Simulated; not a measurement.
A starting guess for Sc3InN:

```
CELL_PARAMETERS angstrom
      4.44820     0.00000     0.00000
      0.00000     4.44820     0.00000
      0.00000     0.00000     4.44820
ATOMIC_POSITIONS crystal
  In 0.00000 0.00000 0.00000
  N  0.50000 0.50000 0.50000
  Sc 0.50000 0.50000 0.00000
  Sc 0.00000 0.50000 0.50000
  Sc 0.50000 0.00000 0.50000
```

**Question.** What pressure does the unnamed program at the PBEsol level (PAW) find here?

**Answer.** -2.4 GPa.

**Question.** Cell and atoms are relaxed under the start's symmetry. What changes?

**Answer.** The volume shrinks by 2.2 % and the energy changes by -3 meV/atom; space group Pm-3m. Structure at the end of this first relaxation, on a coarse k-mesh:
```
CELL_PARAMETERS angstrom
      4.41583     0.00000     0.00000
      0.00000     4.41583     0.00000
      0.00000     0.00000     4.41583
ATOMIC_POSITIONS crystal
  In 0.00000 0.00000 0.00000
  N  0.50000 0.50000 0.50000
  Sc 0.50000 0.50000 0.00000
  Sc 0.00000 0.50000 0.50000
  Sc 0.50000 0.00000 0.50000
```

The workflow started from an entry of the Crystallography Open Database (COD). Whether it is the stable phase at ambient conditions was not checked. The cell was relaxed with PBEsol under the symmetry of its start; whether a distortion lowers the energy is not shown. The run is not spin-polarised.

Potentials: the later of the program's two PAW sets.
